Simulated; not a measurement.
KNbO₃ (cubic perovskite, space group No. 221) at seven volumes, DFT-LDA with PAW potentials, scaled uniformly. One row is withheld.

```
V (Å³/atom)  P (GPa)
-----------  -------
11.247         23.85
11.618         14.56
11.988          6.68
12.359         -0.01
12.730             ?
13.101        -10.51
13.471        -14.59
```

Q: Fit the shown pressures and predict the withheld one.

A: P = (3/2)B₀(x^(7/2) − x^(5/2))[1 + (3/4)(B′ − 4)(x − 1)] with x = (V₀/V)^(2/3). Least squares on the six rows gives V₀ = 12.359 Å³/atom, B₀ = 205 GPa, B′ = 4.45. At V = 12.730, x = 0.9805 and P = -5.68 GPa. The run itself gave -5.69 GPa.

Space group Pm-3m (cubic perovskite). This is a known high-temperature phase of the composition, computed here at zero pressure and temperature. The cell was relaxed with LDA under the symmetry of its start. At this level the phase is dynamically unstable (imaginary phonons). No spin polarisation was allowed.

Potentials: the later of the program's two PAW sets.
